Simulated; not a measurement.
**WC-type NdSb**

The computed numbers are results of PBE, scalar-relativistic (collinear spin) in a plane-wave PAW code at 420 eV, 10×10×8 k-mesh, Gaussian smearing of 0.05 eV. The datasets are the program's generated set soft_2.

```
CELL_PARAMETERS angstrom
4.43508 0.00000 0.00000
-2.21754 3.84089 0.00000
0.00000 0.00000 4.02422
ATOMIC_POSITIONS crystal
Nd 0.00000 0.00000 0.00000
Sb 0.66667 0.33333 0.50000
```

The start was a prototype's sites filled with these elements. The Crystallography Open Database lists the compound in space group Fm-3m (rock salt), so this is a trial structure.

Magnetic state: ferromagnetic, site spin moments Nd 3.21; Sb -0.13 μB.

Question: Which orbitals carry the states at the Fermi level, and how many states are there?

Answer: Within 0.1 eV of it: Nd 4f 93 % (shares among the projected shells; no valence p shell of Nd is among them). The Fermi level sits on a steep edge: the density of states is 0.3, 1.3 and 16.4 states/eV per cell at −0.1, 0 and +0.1 eV.

Density of states (tetrahedra, averaged over 0.3 eV; states/eV per cell of 2 atoms; energy in eV from the Fermi level; projections on Löwdin-orthogonalised atomic orbitals, summed over sites):

```
    E  total  Nd 4f down  Nd 4f up  Sb 5p  Nd 5d up  Nd 5d down
-7.60    0.0         0.0       0.0    0.0       0.0         0.0
-7.30    0.0         0.0       0.0    0.0       0.0         0.0
-7.00    0.0         0.0       0.0    0.0       0.0         0.0
-6.70    0.0         0.0       0.0    0.0       0.0         0.0
-6.40    0.0         0.0       0.0    0.0       0.0         0.0
-6.10    0.0         0.0       0.0    0.0       0.0         0.0
-5.80    0.0         0.0       0.0    0.0       0.0         0.0
-5.50    0.0         0.0       0.0    0.0       0.0         0.0
-5.20    0.0         0.0       0.0    0.0       0.0         0.0
-4.90    0.0         0.0       0.0    0.0       0.0         0.0
-4.60    0.0         0.0       0.0    0.0       0.0         0.0
-4.30    0.0         0.0       0.0    0.0       0.0         0.0
-4.00    0.0         0.0       0.0    0.0       0.0         0.0
-3.70    0.0         0.0       0.0    0.0       0.0         0.0
-3.40    0.1         0.0       0.0    0.0       0.0         0.0
-3.10    0.3         0.0       0.0    0.2       0.0         0.0
-2.80    1.2         0.0       0.0    0.7       0.2         0.1
-2.50    2.9         0.0       0.0    1.7       0.4         0.4
-2.20    1.7         0.0       0.0    0.9       0.2         0.3
-1.90    1.3         0.0       0.0    0.7       0.2         0.2
-1.60    1.7         0.0       0.1    1.1       0.2         0.2
-1.30    1.8         0.0       0.2    1.0       0.3         0.2
-1.00    4.4         0.0       1.3    2.0       0.5         0.4
-0.70    8.5         0.1       5.8    1.7       0.3         0.5
-0.40    5.5         0.1       3.3    1.3       0.4         0.4
-0.10    0.9         0.0       0.5    0.2       0.0         0.1
 0.20    9.3         0.0       8.3    0.4       0.5         0.0
 0.50    3.5         0.0       3.0    0.1       0.4         0.0
 0.80    0.9         0.0       0.3    0.1       0.1         0.3
 1.10    2.5         0.2       0.2    0.2       1.3         0.5
 1.40    4.9         2.6       0.1    0.2       0.9         1.0
 1.70   11.1         9.8       0.0    0.1       0.2         0.9
 2.00    1.5         1.0       0.0    0.0       0.2         0.2
 2.30    5.9         5.0       0.0    0.1       0.3         0.4
 2.60    4.9         3.8       0.0    0.1       0.6         0.3
 2.90    1.5         0.1       0.0    0.1       0.8         0.4
 3.20    2.1         0.1       0.0    0.2       0.9         0.7
 3.50    3.2         0.1       0.0    0.3       1.5         0.8
 3.80    3.2         0.1       0.0    0.3       0.9         1.2
 4.10    3.5         0.1       0.0    0.4       1.1         1.2
 4.40    2.6         0.0       0.0    0.4       0.7         1.0
 4.70    2.3         0.0       0.0    0.5       0.6         0.8
 5.00    2.0         0.0       0.0    0.5       0.5         0.6
 5.30    2.0         0.0       0.0    0.6       0.4         0.6
 5.60    2.0         0.0       0.0    0.5       0.3         0.5
 5.90    1.5         0.0       0.0    0.4       0.1         0.3
```

Formal charges Nd³⁺, Sb³⁻ leave Nd³⁺ with an open 4f³ shell. The run still finds no gap: within 0.1 eV of the Fermi level the projected states are 93 % Nd 4f. Apart from the f shell, rare-earth antimonides and bismuthides of this kind are mostly semimetals, since the Nd 5d band overlaps the anion's p band.

Hund's first rule gives Nd³⁺ with 3 f electrons 3 unpaired spins, a spin moment of 3 μB; the run has 3.21 μB on Nd (atomic spheres) and 3.47 f electrons on orthogonalised orbitals. Without spin–orbit coupling the orbital moment, which opposes the spin in such a shell (free ion: L = 6 beside 2S = 3), is missing, so this isn't the moment that neutrons would see.

Without a U the open 4f shell is pinned at the Fermi level, an artefact: in the real crystal it splits into occupied and empty levels away from it, and its large orbital moment is missing here. Spin–orbit coupling, which matters for such heavy elements, is left out. Site moments are of spin, integrated over atomic spheres. No antiparallel order was tried.

A lower state of the open shells can't be excluded, and forces and pressures are less sure for it.

Cost: the run behind this (2 atoms in its input, 2 SCF iterations) took 64 s on 2 threads of Arm Neoverse V2, with a peak memory of 0.68 GiB. Launch command: `dft run input.yaml --threads 2 --pin off --max-ram 2662MiB --backend cpu --events-out ev --progress --plain --runs-dir out`. The host was shared, and the program was a development build.
